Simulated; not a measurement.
## RaTe, relaxed from a wurtzite start to space group P6_3/mmc (read at 0.02 Å): what the numbers say

Computed with an electronic-structure code (plane waves, PAW, 600 eV cutoff): PBE, scalar-relativistic, no spin polarisation, 4×4×4 k-mesh, Gaussian smearing of 0.05 eV; PAW files: the program's generated set soft_2.

This is a trial structure: the heavier alkaline earths' oxides and chalcogenides take the rock-salt structure.

The relaxed structure (symmetry read at 0.01 Å). It takes space group P6_3/mmc (No. 194, hexagonal). The conventional cell has a = 6.136 Å, b = 6.136 Å, c = 7.218 Å, α = 90.00°, β = 90.00°, γ = 120.00°. Ra (site symmetry -6m2) is surrounded by 5 Te at 3.54 to 3.61 Å. Te (site symmetry -6m2) is surrounded by 5 Ra at 3.54 to 3.61 Å. (Shells end 15 % past the nearest neighbour.)

Results at this level of theory:

* Volume: 58.84 Å³/atom
* Band gap: 2.03 eV
* Smallest direct gap: 2.03 eV
* Bader charges: Ra 1.40; Te -1.40 e
* Formation energy from the elements (0 K, uncorrected): -1.58 eV/atom
* Bulk modulus (Birch–Murnaghan): 20 GPa
* Pressure derivative B0′: 4.5
* Shear modulus (Hill): 5.6 GPa
* Young's modulus: 15.3 GPa
* Poisson's ratio: 0.37
* Elastically stable: barely (least eigenvalue 1.5 GPa), so the shear moduli are uncertain

Q: Should it be a metal or an insulator?

A: Formal charges Ra²⁺, Te²⁻ balance and leave closed shells on every ion, so a band insulator is expected, and the gap is 2.03 eV.

Q: How ionic is it?

A: Bader charges against formal ones: Ra +1.40 (+2), Te −1.40 (−2). The cations give up 70 % of the formal charge; Bader charges stay under formal ones because the anions' density reaches into the cations' basins.

Q: How stiff is it, in energy terms?

A: B0·V0 = 20.3 GPa × 58.77 Å³ = 7.44 eV/atom sets the scale: near the minimum ΔE ≈ ½ B0 V0 x², with x = V/V0 − 1, and a pressure of 0.20 GPa squeezes the volume by about 1 %. At the ends of the curve: x = −5.4 % predicts 10.8 meV/atom and the run gives 11.9; x = +10.1 % predicts 38.2 meV/atom and the run gives 32.0. Compression costs more and expansion less than the parabola says, since the crystal stiffens as it shrinks; B0′ measures that.

Kohn–Sham gaps of semilocal functionals lie under measured ones, often by a third or more. These numbers lack spin–orbit coupling.

Wall time of the runs with 4 atoms in the input, where recorded: PBE fixed-volume relaxation (7 runs), 24 to 36 s each; PBE single point, 2.6 min. They ran on 2 threads of Arm Neoverse V1. Launch command: `dft run input.yaml --threads 2 --pin off --max-ram 3072MiB --backend cpu --events-out ev --progress --plain --runs-dir out`. Each time covers all that its run computed. The hosts were shared with other jobs. The program was a development build.
